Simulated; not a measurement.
# Energy ranking of CsTaS2 structures

All numbers below come from DFT PBE, scalar-relativistic, plane waves, PAW. All cells share a 420 eV cutoff and Γ-centred k meshes spaced at most about 0.3 Å⁻¹ (about 0.25 or finer for metals, 2π included). No spin polarisation.

The zero of energy is the elements' standard structures at the same level; no fitted shifts are applied.

All energies are static (0 K, no zero-point motion). Larger cells and other orderings weren't all tried, so the list isn't exhaustive. Spin–orbit coupling, which can matter for Ta, is left out. Kohn–Sham gaps at this level usually fall short of measured ones. The reference form of S is held partly by dispersion forces, which this level lacks.

Invented guesses were relaxed alike, and ends that match in structure were merged. ΔE counts from the first row. Coordination counts S atoms around Cs and Ta (those within 1.25 times the shortest such distance or 1.15 times the sum of covalent radii; a plus sign parts nearer from farther groups). The ends were matched against large subsets of the Crystallography Open Database and the Materials Project, so a missing match doesn't prove that a structure is unreported.

| # | reached from | type and space group | atoms | Å³/atom | coordination | ΔE (meV/atom) | gap on mesh (eV) | in databases |
| --- | --- | --- | --- | --- | --- | --- | --- | --- |
| 1 | Cs between sheets of the TaS2 type, stage 1 | P-6m2 (No. 187) | 4 | 22.5 | Cs 6, Ta 6 | 0 | 0.15 | no match |
| 2 | a relaxed cell, shaken at random and relaxed again | P2_1/m (No. 11) | 8 | 24.1 | Cs 3+2, Ta 6 | 32 | 0.00 | no match |
| 3 | Cs between sheets of the NbSe2 type, stage 1 | P-3m1 (No. 164) | 4 | 23.3 | Cs 6, Ta 6 | 129 | 0.00 | no match |

The lowest: Space group P-6m2 (No. 187), hexagonal, a = 3.543 Å, c = 8.269 Å. Cs has 6 S at 3.33 Å and 6 Cs at 3.54 Å; around Ta lie 6 S at 2.54 Å; S has 3 Ta at 2.54 Å, 1 S at 3.01 Å and 3 Cs at 3.33 Å. Its energy over the elements is −1.016 eV/atom. It lies below the elements, which doesn't yet make it stable against other compounds or structures. An observed structure of this formula, if there is one, may be missing.

```cif
data_structure
_symmetry_space_group_name_H-M 'P-6m2'
_symmetry_Int_Tables_number 187
_cell_length_a 3.5430
_cell_length_b 3.5430
_cell_length_c 8.2693
_cell_angle_alpha 90.000
_cell_angle_beta 90.000
_cell_angle_gamma 120.000
_cell_volume 89.90
loop_
_atom_site_label
_atom_site_type_symbol
_atom_site_symmetry_multiplicity
_atom_site_Wyckoff_symbol
_atom_site_fract_x
_atom_site_fract_y
_atom_site_fract_z
_atom_site_occupancy
Cs1 Cs 1 b 0.00000 0.00000 0.50000 1
Ta1 Ta 1 e 0.66667 0.33333 0.00000 1
S1 S 2 h 0.33333 0.66667 0.81829 1
```

The second: Space group P2_1/m (No. 11), monoclinic, a = 6.138 Å, b = 3.626 Å, c = 9.178 Å, β = 109.4°. Cs has 3 S at 3.14–3.24 Å, 6 Cs at 3.63–3.81 Å, 2 S at 3.77 Å, 1 S at 4.04 Å and 3 Ta at 4.20–4.42 Å; around Ta lie 6 S at 2.48–2.66 Å, 2 Ta at 3.01 Å, 2 Ta at 3.63 Å, 1 S at 3.85 Å, 2 Ta at 4.16 Å, 3 Cs at 4.20–4.42 Å and 4 S at 4.39–4.50 Å; S on its first site has 3 Ta at 2.48–2.54 Å, 1 Cs at 3.24 Å, 7 S at 3.52–3.68 Å and 2 Cs at 3.77 Å; around S on its second site lie 3 Ta at 2.56–2.66 Å and 2 Cs at 3.14 Å. Counting S atoms around Cs and Ta, the first has Cs 6, Ta 6 and the second has Cs 3+2, Ta 6. Shaken at random and relaxed again, row 3 falls into row 2, 97 meV/atom lower, so it is a saddle point or a shallow minimum. Cells without such a test can be saddle points.

Space group P2_1/m (No. 11). a = 6.138 Å, b = 3.626 Å, c = 9.178 Å, α = 90.00°, β = 109.40°, γ = 90.00°
```json
{"atom": "Cs", "site": "2e", "symmetry": "m", "x": "0.7875", "y": "0.7500", "z": "0.0766"}
{"atom": "Ta", "site": "2e", "symmetry": "m", "x": "0.7011", "y": "0.7500", "z": "0.5116"}
{"atom": "S", "site": "2e", "symmetry": "m", "x": "0.6780", "y": "0.2500", "z": "0.6991"}
{"atom": "S", "site": "2e", "symmetry": "m", "x": "0.1592", "y": "0.7500", "z": "0.6344"}
```

Some structure types and database cells were kept out of the candidates from the start, so a known form may be missing.
